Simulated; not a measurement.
The cell below belongs to a search over invented structures; it isn't taken from experiment.

Input and command of a plane-wave DFT calculation:

```yaml
crystal:
  lattice:
    - [6.6015859993, 0.0, -0.3634629637]
    - [0.0, 5.241934083, 0.0]
    - [-1.0559265845, 0.0, 10.0551990792]
  atoms:
    - { symbol: Dy, position: [0.0, 0.9100741913, 1.0] }
    - { symbol: Ag, position: [1.0, 0.5461196787, 0.5] }
    - { symbol: B, position: [0.1941307608, 0.0234157105, 0.7021307032] }
    - { symbol: B, position: [0.1890808028, 0.4777098401, 0.1697891789] }
    - { symbol: B, position: [0.8109191972, 0.4777098401, 0.8302108211] }
    - { symbol: B, position: [0.8058692392, 0.0234157105, 0.2978692968] }
    - { symbol: F, position: [0.3482599156, 0.8604772603, 0.6851842977] }
    - { symbol: F, position: [0.1882353304, 0.0353220202, 0.852119029] }
    - { symbol: F, position: [0.9984782682, 0.9312141174, 0.647356521] }
    - { symbol: F, position: [0.2221940811, 0.2729747336, 0.6614514968] }
    - { symbol: F, position: [0.2565663511, 0.4618469239, 0.3020638111] }
    - { symbol: F, position: [0.9771385548, 0.5575001593, 0.1380781857] }
    - { symbol: F, position: [0.2021386147, 0.2335787583, 0.104794919] }
    - { symbol: F, position: [0.2889312126, 0.6678635415, 0.1007622036] }
    - { symbol: F, position: [0.7978613853, 0.2335787583, 0.895205081] }
    - { symbol: F, position: [0.7110687874, 0.6678635415, 0.8992377964] }
    - { symbol: F, position: [0.7434336489, 0.4618469239, 0.6979361889] }
    - { symbol: F, position: [0.0228614452, 0.5575001593, 0.8619218143] }
    - { symbol: F, position: [0.0015217318, 0.9312141174, 0.352643479] }
    - { symbol: F, position: [0.7778059189, 0.2729747336, 0.3385485032] }
    - { symbol: F, position: [0.6517400844, 0.8604772603, 0.3148157023] }
    - { symbol: F, position: [0.8117646696, 0.0353220202, 0.147880971] }
basis:
  ecutwfc: 630
kpoints:
  mp_grid: { grid: [4, 4, 4] }
hamiltonian:
  xc: pbe
  pseudopotentials:
    kind: paw
    paw: { Dy: "pseudopotentials/pbe/nc/lanthanide_3plus/Dy.nc.paw" }
scf:
  occupations: { method: gaussian, width: 0.02 }
output:
  forces: true
  stress: true
  eigenvalues: true
relax:
  adjacent_minimum: "off"
  f_tol: 0.01
  max_steps: 80
  cell: { stress_tol: 0.05 }
```

```bash
dft run input.yaml --threads 16 --pin off --max-ram 45056MiB --backend cpu --events-out ev --progress --plain --runs-dir out
```

Processor: Intel(R) Xeon(R) 6975P-C (Granite Rapids), 16 threads, on a host shared with other jobs.

How long does it run, and how much memory does it take?

About 2.6 min, peak memory 5.2 GiB. It solves 99 bands at 30 k points (after reduction by symmetry) with about 12361 plane waves (on the last cell), in 128 SCF iterations over 18 ionic steps.

With its 4f electrons in the core of a norm-conserving potential, the lanthanide is trivalent by construction, without f bands, f moments or other valences.
